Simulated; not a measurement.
A starting guess for KCl:

```yaml
crystal:
  lattice:
    - [0.00000, 3.14395, 3.14395]
    - [3.14395, 0.00000, 3.14395]
    - [3.14395, 3.14395, 0.00000]
  atoms:
    - { symbol: K, position: [0.00000, 0.00000, 0.00000] }
    - { symbol: Cl, position: [0.50000, 0.50000, 0.50000] }
```

Task: What pressure does PBE in a plane-wave PAW code find here?

Result: 0.8 GPa.

Task: Cell and atoms are relaxed under the start's symmetry. What changes?

Result: The volume grows by 4.4 % and the energy changes by -3 meV/atom; space group Fm-3m. Structure at the end of this first relaxation, on a coarse k-mesh:
```yaml
crystal:
  lattice:
    - [0.00000, 3.18900, 3.18900]
    - [3.18900, 0.00000, 3.18900]
    - [3.18900, 3.18900, 0.00000]
  atoms:
    - { symbol: K, position: [0.00000, 0.00000, 0.00000] }
    - { symbol: Cl, position: [0.50000, 0.50000, 0.50000] }
```

The cell was relaxed with PBE under the symmetry of its start.

Potentials: the later of the program's two PAW sets.
